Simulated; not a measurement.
BeSe:
```xyz
2
Lattice="0.0000 2.5810 2.5810 2.5810 0.0000 2.5810 2.5810 2.5810 0.0000" Properties=species:S:1:pos:R:3 pbc="T T T"
Be     1.2905     1.2905     1.2905
Se     2.5810     2.5810     2.5810
```

Tensor components refer to the Cartesian frame of this cell.

### Question
Give the proper piezoelectric stress tensor with relaxed ions from DFT-r²SCAN with PAW potentials.

### Answer
In C/m², rows x, y, z, Voigt columns; mesh uncertainty up to 0.00.
```
 0.00   0.00   0.00  -0.27   0.00   0.00
 0.00   0.00   0.00   0.00  -0.27   0.00
 0.00   0.00   0.00   0.00   0.00  -0.27
```

The elastic tensor of the same run (GPa):

|  | 1 | 2 | 3 | 4 | 5 | 6 |
|---|---|---|---|---|---|---|
| 1 | 135 | 52.2 | 52.2 | 0.0 | 0.0 | 0.0 |
| 2 | 52.2 | 135 | 52.2 | 0.0 | 0.0 | 0.0 |
| 3 | 52.2 | 52.2 | 135 | 0.0 | 0.0 | 0.0 |
| 4 | 0.0 | 0.0 | 0.0 | 70.6 | 0.0 | 0.0 |
| 5 | 0.0 | 0.0 | 0.0 | 0.0 | 70.6 | 0.0 |
| 6 | 0.0 | 0.0 | 0.0 | 0.0 | 0.0 | 70.6 |

### Question
Convert to strain constants d = e·S.

### Answer
In pC/N:
```
 0.0   0.0   0.0  -3.8   0.0   0.0
 0.0   0.0   0.0   0.0  -3.8   0.0
 0.0   0.0   0.0   0.0   0.0  -3.8
```

Space group F-43m (zinc blende). Symmetry was held in the r²SCAN relaxation. The volume moved by 27 % from the start of the relaxation.

Potentials: the later of the program's two PAW sets.
